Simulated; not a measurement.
According to plane-wave PAW PBE, YCo$_{3}$B$_{2}$ in the hexagonal phase (P6/mmm; Y on 1a, Co on 3g, B on 2c) relaxes to a = 5.013 Å, c = 3.000 Å. Its formation energy from the elements is -0.49 eV/atom, with no fitted shifts.

Electronic character: metallic (no gap). Gap from PBE with spin–orbit coupling: none (metallic). The magnetic state found is non-magnetic (starting moments vanished).

The bulk modulus is 207 GPa. The relaxed-ion elastic constants in GPa are C11 = 381, C12 = 94.9, C13 = 151, C33 = 306, C44 = 132. The elastic constants imply a Debye temperature near 612 K. The highest mode at Γ lies at 589 cm⁻¹. Bader charges are Y +1.55, Co -0.22, B -0.45 e.

The first step of the workflow began from a Materials Project structure, measured or hypothetical; the Crystallography Open Database files this formula in space group No. 191, but the cells were not matched. Whether it is the stable phase at ambient conditions was not checked. Symmetry was held in the PBE relaxation; of distortions, only those at the zone centre were tested. The workflow began spin-polarised and lost its moments. As this level gives no gap, shear constants depend on the k-mesh and smearing (Fermi–Dirac, 0.1 eV here). As this level gives no gap, phonon frequencies hold no LO–TO term and depend on the k-mesh and smearing (Fermi–Dirac, 0.1 eV here). On the denser mesh and wider smearing of the elastic run this cell carries a stress of 0.8 GPa. The references are the lowest solids computed at this level, not always the standard phases. Scalar-relativistic: spin–orbit coupling is off unless named, which matters more the heavier the elements.

Potentials: the later of the program's two PAW sets.
